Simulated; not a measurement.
Na$_{2}$S (anti-fluorite) was relaxed and computed twice (plane waves, PAW), once with PBE and once with PBEsol.

```tsv
	run 1	run 2
cell	a = b = c = 6.568 Å, α = β = γ = 90.00°	a = b = c = 6.501 Å, α = β = γ = 90.00°
gap (eV)	2.45	2.43
ΔH_f (eV/atom)	-1.08	-1.07
B₀ by P(V) fit (GPa)	28.1	29.5
electron conductivity mass (mₑ)	0.29	0.28
```

Task: Which run used which functional?

Result: Run 1 is PBE, run 2 is PBEsol.

All cells were relaxed under the symmetry of their starts (and spin orders); stability against distortions was not tested throughout.

Potentials: the later of the program's two PAW sets.

The program is a plane-wave DFT code.

Formation energies count from the lowest solids of the elements computed at the same level, not from gases.
